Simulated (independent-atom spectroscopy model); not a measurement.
Calculated for a thin film: kinematic factor at the mean atomic weight, Rutherford cross section in the laboratory frame with L'Ecuyer screening, area = atoms × cross section. Energy loss, isotope splitting and nuclear resonances are left out, resolution is ideal, and atoms about as light as the ion give no peak. Conditions: 1.5 MeV ⁴He ions, scattering angle 160°.

Question: Which composition gives this spectrum?

| energy (keV) | relative intensity |
| --- | --- |
| 787 | 35.8 |
| 840 | 31.8 |
| 1386 | 100.0 |

In this model the signal per atom, relative to the largest, is 0.0224 for the peak at 787, 0.0265 for the peak at 840, 1.00 for the peak at 1386.

A. Mg₁₆Al₂₄Au
B. Mg₁₆Al₁₄Au₃
C. Mg₁₆Al₁₂Au
D. Mg₁₆Al₁₀Au₃

Answer: C. Assignments: 787 Mg, 840 Al, 1386 Au. Intensity over signal per atom gives Mg 35.8/0.0224 ≈ 1600, Al 31.8/0.0265 ≈ 1200, Au 100.0/1.00 ≈ 100, in the ratio 16 : 12 : 1.
